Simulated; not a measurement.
Input file for the program:

Input:
```yaml
crystal:
  lattice:
    - [0.0, 2.673522, 2.673522]
    - [2.673522, 0.0, 2.673522]
    - [2.673522, 2.673522, 0.0]
  atoms:
    - { symbol: Se, position: [0.0, 0.0, 0.0] }
    - { symbol: Mg, position: [0.5, 0.5, 0.5] }
kpoints:
  mp_grid: { grid: [8, 8, 8] }
basis: { xc_grid: 2 }
hamiltonian:
  xc: pbe
  pseudopotentials: { kind: paw }
scf:
  occupations: { method: gaussian, width: 0.05 }
relax:
  f_tol: 0.02
  max_steps: 150
  cell: {}
output: { eigenvalues: true }
```

Output (shortened):

```
Pseudopotential: Se, paw, valence charge 16
Pseudopotential: Mg, paw, valence charge 10
Functional definition: PBE
Crystal: 2 atoms, lattice volume = 38.219 Å³
Basis set: ecut = 420 eV, 725 PW (Γ), exchange–correlation on 54×54×54 points (8 copies of the dense FFT grid, shifted against one another)
Bands: 17, of which v1, the nominal top of the filled ones, is band 13 counted from 1 (12 counted from 0)
Symmetry: 48 space group operations
Space group: Fm-3m (ITA 225), of the structure as read, at distance tolerance 3.4e-5 Å
k-points: 29 of 512
SCF iter   1: F=—  HF=-7395.296928 eV  |F-HF|=—  |Δ(HF+E_count)|=         —  Δρ=7.55e-4  dr2=2.02e-4  ethr=1.77e-3  ⟨swp⟩=5.7  Hψ=2361  notcnv=0
preconditioner: auto → none
SCF iter   2: F=—  HF=-7395.296384 eV  |F-HF|=—  |Δ(HF+E_count)|=   5.44e-4  Δρ=5.07e-4  dr2=1.32e-4  ethr=7.76e-7  ⟨swp⟩=2.9  Hψ=996  notcnv=0
SCF iter   3: F=—  HF=-7395.296396 eV  |F-HF|=—  |Δ(HF+E_count)|=   1.23e-5  Δρ=2.84e-4  dr2=3.82e-5  ethr=5.07e-7  ⟨swp⟩=2.3  Hψ=769  notcnv=0
SCF iter   4: F=—  HF=-7395.296392 eV  |F-HF|=—  |Δ(HF+E_count)|=   4.76e-6  Δρ=1.36e-4  dr2=9.24e-6  ethr=1.47e-7  ⟨swp⟩=2.6  Hψ=822  notcnv=0
SCF iter   5: F=—  HF=-7395.296388 eV  |F-HF|=—  |Δ(HF+E_count)|=   3.71e-6  Δρ=2.66e-5  dr2=3.38e-7  ethr=3.55e-8  ⟨swp⟩=2.0  Hψ=599  notcnv=0
SCF iter   6: F=-7395.296388 eV  HF=-7395.296388 eV  |F-HF|=2.26e-8  |Δ(HF+E_count)|=   1.46e-7  Δρ=6.48e-6  dr2=2.42e-8  ethr=3.85e-10  ⟨swp⟩=5.7  Hψ=2160  notcnv=0
SCF 1 converged in 6 iterations: F = -7395.296388 eV  dr2 = 2.42e-8
relax step   1: F+E_penalty+E_count = -7395.29638785 eV  Δ(F+E_penalty+E_count) = +0.000e0 eV  max|allowed force component| = 0.0 eV/Å  Δτ_max = 0.0000 Å  P = +6.496 GPa  Ω = 38.219 Å³  (6 SCF iters, dr2 threshold 1.00e-7 eV, accepted)
Crystal: 2 atoms, lattice volume = 42.098 Å³
Basis set: ecut = 420 eV, 869 PW (Γ), exchange–correlation on 54×54×54 points (8 copies of the dense FFT grid, shifted against one another)
iter 1 solved again at ethr=2.35e-5 eV; its pass at ethr=3.10e-3 eV (dr2=6.10e-3 eV) is discarded
SCF iter   1: F=—  HF=-7395.365552 eV  |F-HF|=—  |Δ(HF+E_count)|=         —  Δρ=3.26e-3  dr2=6.08e-3  ethr=2.35e-5  ⟨swp⟩=2.0  Hψ=3422  notcnv=0
preconditioner: auto → none
SCF iter   2: F=—  HF=-7395.362833 eV  |F-HF|=—  |Δ(HF+E_count)|=   2.72e-3  Δρ=1.51e-3  dr2=8.83e-4  ethr=2.34e-5  ⟨swp⟩=2.0  Hψ=812  notcnv=0
SCF iter   3: F=—  HF=-7395.362742 eV  |F-HF|=—  |Δ(HF+E_count)|=   9.12e-5  Δρ=5.17e-4  dr2=7.80e-5  ethr=3.40e-6  ⟨swp⟩=3.0  Hψ=781  notcnv=0
SCF iter   4: F=—  HF=-7395.362752 eV  |F-HF|=—  |Δ(HF+E_count)|=   9.44e-6  Δρ=9.60e-5  dr2=4.27e-6  ethr=3.00e-7  ⟨swp⟩=2.0  Hψ=841  notcnv=0
SCF iter   5: F=-7395.362753 eV  HF=-7395.362752 eV  |F-HF|=1.32e-7  |Δ(HF+E_count)|=   8.18e-7  Δρ=2.55e-5  dr2=1.51e-7  ethr=7.69e-10  ⟨swp⟩=5.6  Hψ=2858  notcnv=0
SCF 2 converged in 5 iterations: F = -7395.362753 eV  dr2 = 1.51e-7
relax step   2: F+E_penalty+E_count = -7395.36275255 eV  Δ(F+E_penalty+E_count) = -6.636e-2 eV  max|allowed force component| = 0.0 eV/Å  Δτ_max = 0.0000 Å  P = -0.447 GPa  Ω = 42.098 Å³  energy of the carried Pulay correction = -1.870e-4 eV  (5 SCF iters, dr2 …
Crystal: 2 atoms, lattice volume = 41.825 Å³
iter 1 solved again at ethr=9.75e-8 eV; its pass at ethr=3.10e-3 eV (dr2=2.54e-5 eV) is discarded
SCF iter   1: F=—  HF=-7395.363216 eV  |F-HF|=—  |Δ(HF+E_count)|=         —  Δρ=2.12e-4  dr2=2.75e-5  ethr=9.75e-8  ⟨swp⟩=3.0  Hψ=3117  notcnv=0
preconditioner: auto → none
SCF iter   2: F=—  HF=-7395.363198 eV  |F-HF|=—  |Δ(HF+E_count)|=   1.76e-5  Δρ=9.69e-5  dr2=3.60e-6  ethr=9.75e-8  ⟨swp⟩=2.0  Hψ=696  notcnv=0
SCF iter   3: F=—  HF=-7395.363197 eV  |F-HF|=—  |Δ(HF+E_count)|=   9.57e-7  Δρ=3.29e-5  dr2=3.02e-7  ethr=1.39e-8  ⟨swp⟩=2.8  Hψ=784  notcnv=0
SCF iter   4: F=-7395.363197 eV  HF=-7395.363197 eV  |F-HF|=1.02e-8  |Δ(HF+E_count)|=   1.83e-8  Δρ=6.03e-6  dr2=1.78e-8  ethr=7.69e-10  ⟨swp⟩=6.7  Hψ=2445  notcnv=0
SCF 3 converged in 4 iterations: F = -7395.363197 eV  dr2 = 1.78e-8
relax step   3: F+E_penalty+E_count = -7395.36319717 eV  Δ(F+E_penalty+E_count) = -4.446e-4 eV  max|allowed force component| = 0.0 eV/Å  Δτ_max = 0.0000 Å  P = -0.058 GPa  Ω = 41.825 Å³  energy of the carried Pulay correction = -1.744e-4 eV  (4 SCF iters, dr2 …
Crystal: 2 atoms, lattice volume = 41.784 Å³
iter 1 solved again at ethr=2.20e-9 eV; its pass at ethr=3.10e-3 eV (dr2=5.73e-7 eV) is discarded
SCF iter   1: F=—  HF=-7395.363210 eV  |F-HF|=—  |Δ(HF+E_count)|=         —  Δρ=3.51e-5  dr2=6.20e-7  ethr=2.20e-9  ⟨swp⟩=2.9  Hψ=3123  notcnv=0
preconditioner: auto → none
SCF iter   2: F=—  HF=-7395.363206 eV  |F-HF|=—  |Δ(HF+E_count)|=   3.19e-6  Δρ=1.72e-5  dr2=1.04e-7  ethr=2.20e-9  ⟨swp⟩=2.0  Hψ=696  notcnv=0
SCF iter   3: F=-7395.363206 eV  HF=-7395.363206 eV  |F-HF|=1.63e-9  |Δ(HF+E_count)|=   1.44e-9  Δρ=5.17e-6  dr2=7.16e-9  ethr=3.29e-11  ⟨swp⟩=3.4  Hψ=1998  notcnv=0
SCF 4 converged in 3 iterations: F = -7395.363206 eV  dr2 = 7.16e-9
relax step   4: F+E_penalty+E_count = -7395.36320644 eV  Δ(F+E_penalty+E_count) = -9.268e-6 eV  max|allowed force component| = 0.0 eV/Å  Δτ_max = 0.0000 Å  P = +0.001 GPa  Ω = 41.784 Å³  energy of the carried Pulay correction = -1.725e-4 eV  (3 SCF iters, dr2 …
Crystal: 2 atoms, lattice volume = 41.784 Å³
iter 1 solved again at ethr=6.16e-7 eV; its pass at ethr=3.10e-3 eV (dr2=1.60e-4 eV) is discarded
SCF iter   1: F=—  HF=-7395.360047 eV  |F-HF|=—  |Δ(HF+E_count)|=         —  Δρ=8.24e-4  dr2=6.91e-6  ethr=6.16e-7  ⟨swp⟩=2.8  Hψ=3516  notcnv=0
preconditioner: auto → none
SCF iter   2: F=—  HF=-7395.362537 eV  |F-HF|=—  |Δ(HF+E_count)|=   2.49e-3  Δρ=4.12e-4  dr2=1.74e-6  ethr=2.66e-8  ⟨swp⟩=2.0  Hψ=600  notcnv=0
SCF iter   3: F=—  HF=-7395.363310 eV  |F-HF|=—  |Δ(HF+E_count)|=   7.73e-4  Δρ=8.17e-5  dr2=1.78e-7  ethr=6.71e-9  ⟨swp⟩=2.0  Hψ=609  notcnv=0
SCF iter   4: F=—  HF=-7395.363340 eV  |F-HF|=—  |Δ(HF+E_count)|=   2.97e-5  Δρ=1.09e-5  dr2=1.95e-9  ethr=6.86e-10  ⟨swp⟩=2.0  Hψ=837  notcnv=0
SCF iter   5: F=—  HF=-7395.363340 eV  |F-HF|=—  |Δ(HF+E_count)|=   5.39e-7  Δρ=9.55e-7  dr2=2.47e-10  ethr=7.50e-12  ⟨swp⟩=2.0  Hψ=842  notcnv=0
SCF iter   6: F=-7395.363340 eV  HF=-7395.363340 eV  |F-HF|=1.27e-11  |Δ(HF+E_count)|=  8.00e-10  Δρ=1.89e-7  dr2=1.99e-11  ethr=1.00e-12  ⟨swp⟩=4.0  Hψ=2314  notcnv=0
SCF 5 converged in 6 iterations: F = -7395.363340 eV  dr2 = 1.99e-11
relax step   5: F+E_penalty+E_count = -7395.36334023 eV  Δ(F+E_penalty+E_count) = -1.338e-4 eV  max|allowed force component| = 0.0 eV/Å  Δτ_max = 0.0000 Å  P = -0.002 GPa  Ω = 41.784 Å³  stress off target by 2.38e-3 GPa  SCF on the basis re-selected at this …
basis re-selected at this cell: Δ(F+E_penalty+E_count) = -1.338e-4 eV, ΔP = -0.003 GPa vs the last step
the relaxation is at rest under the 48 symmetry operations that the run kept from its start: a minimum is not shown …
SCF converged after 6 iterations
Free energy (F): -7395.363340 eV
Harris-Foulkes:  -7395.363340 eV  (|F-HF|=1.27e-11)
Internal energy: -7395.363340 eV  (E = F + TS)
E sigma→0 (E₀):  -7395.363340 eV
Fermi energy:    8.250425 eV
--- Per-component energies (eV) ---
  E_band       = -710.382071
  E_kinetic    = 196.320037
  E_local      = -3866.969428  (includes V_loc(G=0)·N_el)
  E_nonlocal   = -501.426589
  E_hartree    = 1704.015263
  E_xc         = -134.479309
  E_vxc        = -137.319928  (∫ρ·V_xc dr)
  E_paw        = -2203.626829  (= ΣΔE_a)
  E_vpaw       = 190.983737  (= ΣTr[D̂ρ^β])
  E_aug_tail   = -0.000582  (compensation charges beyond the density's cutoff)
  E_ewald      = -2589.195904
  E_smearing   =  0.000000  (= −TS)
  E_closure    =  0.000000  (closes the sum)
  Σ components = -7395.363340   (vs F -7395.363340, Δ=0.00e0)
  [band-id]    e_kinetic+e_local+e_nonlocal+2·e_hartree+e_vxc+e_vpaw+e_augmentation_tail = -710.382226   (vs E_band -710.382071, Δ=-1.56e-4)
--- Forces (eV/Å), atoms counted from 1 ---
  atom   1  Se     0.00000000     0.00000000     0.00000000
  atom   2  Mg     0.00000000     0.00000000     0.00000000
  max |Σ_I F_I| component: 0.0 eV/Å
--- Stress (GPa, compression-positive) ---
       -0.002375       0.000000       0.000000
        0.000000      -0.002375       0.000000
        0.000000       0.000000      -0.002375
  P = ⅓ Tr σ = -0.0024 GPa (-0.024 kbar)
--- Band table (eV; the first three rows and the last of 29) ---
  k-point 0: bands = ["-68.0310", "-38.8051", "-38.8051", "-38.7994", "-38.7994", "-38.7994", "-34.7834", "-34.7834", "-34.7834", "-5.4107", "7.3645", "7.3645", "7.3645", "9.7655", "14.7974", "14.7974", "14.7974"]
  k-point 1: bands = ["-68.0310", "-38.8051", "-38.8051", "-38.7994", "-38.7993", "-38.7993", "-34.7839", "-34.7835", "-34.7835", "-5.2847", "6.1695", "7.2702", "7.2702", "10.7409", "14.4597", "15.0051", "15.0051"]
  k-point 2: bands = ["-68.0309", "-38.8052", "-38.8052", "-38.7993", "-38.7992", "-38.7992", "-34.7849", "-34.7835", "-34.7835", "-4.9486", "4.4373", "7.0651", "7.0651", "11.3884", "14.4084", "14.4084", "14.9767"]
  k-point 28: bands = ["-68.0308", "-38.8051", "-38.8051", "-38.7992", "-38.7992", "-38.7988", "-34.7853", "-34.7853", "-34.7844", "-4.0328", "4.1919", "4.1919", "4.9095", "11.7978", "14.2514", "14.8934", "14.8934"]
--- Relaxed structure (4 steps of the walk, 4 accepted, 1 SCFs on fresh bases) ---
  F+E_penalty+E_count = -7395.36334023 eV   max|allowed force component| = 0.0 eV/Å   (the final SCF, on the basis selected at the relaxed cell)
  cell:  # Å, volume = 41.7845 Å³
    - [0.0, 2.7541971380439736, 2.7541971380439736]
    - [2.7541971380439736, 0.0, 2.7541971380439736]
    - [2.7541971380439736, 2.7541971380439736, 0.0]
  atoms:
    - { symbol: Se, position: [0.0, 0.0, 0.0] }
    - { symbol: Mg, position: [0.49999999999999994, 0.49999999999999994, 0.49999999999999994] }
```

Cost: very roughly 7 core-seconds on shared cores.

The PBE relaxation kept the symmetry of its start. Spin–orbit coupling is left out wherever it is not named.

Potentials: the later of the program's two PAW sets.

The program is a plane-wave DFT code.
